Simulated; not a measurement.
Is this BaH stable against decomposition?

Computed with an electronic-structure code, DFT PBE, scalar-relativistic, plane waves, PAW. All cells share a 420 eV cutoff and Γ-centred k meshes spaced at most about 0.3 Å⁻¹ (about 0.25 or finer for metals, 2π included). No spin polarisation.

Energies over the elements count from the elements' standard structures at the same level (H₂ as a molecule), with no fitted energy shifts.

All energies are static (0 K, no zero-point motion). With hydrogen, zero-point motion can shift formation energies by some tens of meV/atom.

The competitors are the elements and 1 reference phase of this chemical system (from databases or known types: BaH2), relaxed at the same level; other known phases may be missing.

The candidate was reached from: LiB type (Imma) distorted into a subgroup, changed on relaxing.

```xyz
4
Lattice="-1.9756 3.5987 3.6627 1.9756 -3.5987 3.6627 1.9756 3.5987 -3.6627" Properties=species:S:1:pos:R:3 pbc="T T T"
Ba    1.9756    0.0000    0.0000
Ba    0.0000    0.0000    3.6627
H     0.0000    1.7994    0.8720
H     1.9756    1.7994    2.7907
```

**Question.** Is it stable, and against what?

**Answer.** Not stable. Its formation energy is -0.187 eV/atom. The lowest competing mixture at this composition is this:

```csv
phase,space group,source,share of atoms,ΔE_f (eV/atom)
Ba,-,element,0.2500,-0.0014
BaH2,Pnma (No. 62),Materials Project,0.7500,-0.511
```

The lowest database cell of Ba (-0.0014) lies slightly below the reference, hence the non-zero entry.

The mixture lies at -0.384 eV/atom, and the candidate lies 197 meV/atom above it. The candidate matches no cell in the subsets of the Crystallography Open Database and the Materials Project at hand. It is metastable at best. Whether it is a true minimum wasn't tested by phonons.
